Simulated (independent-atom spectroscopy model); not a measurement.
**X-ray reflectivity of BN / InP**

Calculated: specular X-ray reflectivity by Parratt recursion with Névot-Croce roughness and Henke factors; no beam divergence or background; θ is the grazing angle of incidence, not 2θ. Photon energy 10000 eV; layers from the top.

```tsv
layer	density (g/cm³)	thickness (nm)	roughness of its top (nm)
BN	1.9	3.07	0.62
InP	4.81	substrate	0.86
```

```csv
θ (°),log₁₀ R
0.1,-0.01
0.15,-0.03
0.2,-0.06
0.25,-0.55
0.3,-1.38
0.35,-1.93
0.4,-2.42
0.45,-2.90
0.5,-3.42
0.55,-4.05
0.6,-4.88
0.65,-5.05
0.7,-4.64
0.75,-4.43
0.8,-4.35
0.85,-4.34
0.9,-4.37
0.95,-4.43
1,-4.51
1.05,-4.62
1.1,-4.74
1.15,-4.88
1.2,-5.04
1.25,-5.21
1.3,-5.39
1.35,-5.59
1.4,-5.80
1.45,-6.02
1.5,-6.25
1.55,-6.49
1.6,-6.71
1.65,-6.91
1.7,-7.08
1.75,-7.22
1.8,-7.32
1.85,-7.42
1.9,-7.51
1.95,-7.61
2,-7.71
2.05,-7.83
2.1,-7.95
2.15,-8.09
2.2,-8.23
2.25,-8.39
2.3,-8.54
2.35,-8.71
2.4,-8.88
```

The reflectivity stays below one half from 0.25° on. Away from its ends the grid shows 1 minimum deeper than 0.02 in log₁₀ R, and log₁₀ R is -8.9 at 2.4°.
